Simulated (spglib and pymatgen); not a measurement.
A powder of TaSi$_{2}$ is hexagonal.

Simulated powder pattern, Ag Kα, λ = 0.560885 Å (kinematic, ideal powder, no thermal factors, no anomalous dispersion; the 18 strongest lines at most, above 1 %, up to 2θ = 30°):

```
2θ (°)  I/Imax (%)
------  ----------
7.79            15
9.22           100
12.58           48
13.51           12
14.39           82
14.82           28
15.61           32
16.76           55
21.29           24
21.31           12
21.59           26
22.98           19
24.04           19
24.06           20
25.55           16
27.21           15
28.37           12
28.79         10.0
```

Task: What lattice and cell parameters give these lines?

Result: Centring P, a = b = 4.7686 Å, c = 6.5214 Å, α = β = 90.00°, γ = 120.00°. Lines: 7.79° (1 0 -1 0), 9.22° (1 0 -1 1), 12.58° (1 0 -1 2), 13.51° (1 1 -2 0), 14.39° (1 1 -2 1), 14.82° (0003), 15.61° (2 0 -2 0), 16.76° (1 1 -2 2), 21.29° (2 1 -3 1), 21.31° (1 0 -1 4), 21.59° (2 0 -2 3), 22.98° (2 1 -3 2), 24.04° (3 0 -3 1), 24.06° (1 1 -2 4), 25.55° (3 0 -3 2), 27.21° (2 2 -4 0), 28.37° (1 1 -2 5), 28.79° (3 1 -4 1). The structure behind the pattern has space group P6₂22 (No. 180); the lines alone need not fix it.

The structure is the DFT-relaxed one (GGA, GGA+U or r2SCAN) of Materials Project entry mp-517. (spglib and pymatgen; tolerance 0.01 Å.)
